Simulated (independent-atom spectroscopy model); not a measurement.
Model calculation of the specular X-ray reflectivity by Parratt recursion with Névot-Croce roughness and Henke factors; no beam divergence or background; θ is the grazing angle of incidence, not 2θ. Photon energy 8047.8 eV (λ = 1.5406 Å).

Problem. A film of TiN lies on Si (density 2.33 g/cm³, roughness 0.65 nm). What thickness, density and surface roughness give this curve?

```
θ (°)  log₁₀ R
  0.1    -0.02
 0.15    -0.03
  0.2    -0.05
 0.25    -0.11
  0.3    -0.24
 0.35    -0.54
  0.4    -1.14
 0.45    -2.06
  0.5    -1.95
 0.55    -1.79
  0.6    -1.90
 0.65    -2.23
  0.7    -2.77
 0.75    -3.09
  0.8    -2.82
 0.85    -2.69
  0.9    -2.76
 0.95    -2.99
    1    -3.39
 1.05    -3.70
  1.1    -3.53
 1.15    -3.37
  1.2    -3.37
 1.25    -3.52
  1.3    -3.80
 1.35    -4.10
  1.4    -4.10
 1.45    -3.96
  1.5    -3.90
 1.55    -3.97
  1.6    -4.16
 1.65    -4.39
  1.7    -4.52
 1.75    -4.46
  1.8    -4.39
 1.85    -4.40
  1.9    -4.51
 1.95    -4.68
    2    -4.83
 2.05    -4.86
```

Solution. The curve was made with thickness 13.3 nm, density 4.99 g/cm³ and roughness 0.3 nm. In a fit the fringe spacing fixes the thickness, the fringe contrast, and the critical angle where the film's is the higher one, the density, and the decay at high angle the roughness. Three successive clear minima on this grid, from 1.05° to 1.7°, give λ/(2Δsin θ) ≈ 14 nm without a refraction correction.
